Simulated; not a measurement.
Relaxed-ion elastic tensor of CdWO₄ in space group P2/c (No. 13; Cd on 2f, W on 2e, O on 4g, O on 4g) in GPa (Voigt order), the unnamed program at the PBEsol level (PAW); density 8.01 g/cm³, 12.45 Å³ per atom.

```
  195    101    112    0.0    4.4    0.0
  101    158   90.8    0.0  -11.7    0.0
  112   90.8    232    0.0   14.0    0.0
  0.0    0.0    0.0   52.7    0.0  -14.6
  4.4  -11.7   14.0    0.0   56.5    0.0
  0.0    0.0    0.0  -14.6    0.0   22.9
```

**Question.** Is the crystal mechanically stable?

**Answer.** Yes: the smallest eigenvalue of C is 16.9 GPa.

**Question.** Work out the Voigt, Reuss and Hill averages.

**Answer.** K_V = 133, K_R = 128, K_H = 130; G_V = 45.2, G_R = 35.3, G_H = 40.2 GPa.

**Question.** Give Young's modulus, Poisson's ratio, Pugh's ratio and the universal anisotropy index.

**Answer.** E = 9KG/(3K + G) = 109 GPa; ν = 0.36; K/G = 3.24 (ductile by the Pugh limit of 1.75); A_U = 5G_V/G_R + K_V/K_R − 6 = 1.43.

**Question.** Estimate the sound speeds and the Debye temperature.

**Answer.** v_l = √((K + 4G/3)/ρ) = 4790 m/s, v_t = √(G/ρ) = 2240 m/s, mean 2520 m/s; Θ = (h/k)(3n/4πV)^(1/3) v_m = 324 K.

**Question.** How much does each axis shrink under pressure?

**Answer.** Linear compressibilities β_i = Σ_j S_ij (j = 1 to 3): x 2.0, y 4.0, z 1.7 per TPa.

The workflow started from a Materials Project entry (that database holds measured and hypothetical structures alike); the Crystallography Open Database files this formula in space group No. 13, but the cells were not matched. Whether it is the stable phase at ambient conditions was not checked. The PBEsol relaxation kept the symmetry of its start; of distortions, only those at the zone centre were tested. No spin polarisation was allowed. No Hubbard U is applied. Scalar-relativistic: spin–orbit coupling is off unless named, which matters more the heavier the elements.

Potentials: the later of the program's two PAW sets.
